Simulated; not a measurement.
CaS:
Space group Fm-3m (No. 225); a = b = c = 5.696 Å, α = β = γ = 90.00°

| atom | site | symmetry | x | y | z |
|---|---|---|---|---|---|
| Ca | 4a | m-3m | 0.0000 | 0.0000 | 0.0000 |
| S | 4b | m-3m | 0.5000 | 0.5000 | 0.5000 |
(The calculation used a cell of 2 atoms; values per cell refer to that cell.)

Relaxed with r²SCAN.

Question: Decompose the optical modes at the zone centre into irreducible representations, and say which are infrared and Raman allowed.

Answer: Point group m-3m: Γ_opt = T1u. Infrared: T1u. Raman: none.

Question: Assign frequencies (DFPT, r²SCAN (plane waves, PAW); without the LO–TO term).

Answer: T1u 229 cm⁻¹.

Symmetry was held in the r²SCAN relaxation; phonons on a q-mesh show no instability.

Potentials: the later of the program's two PAW sets.
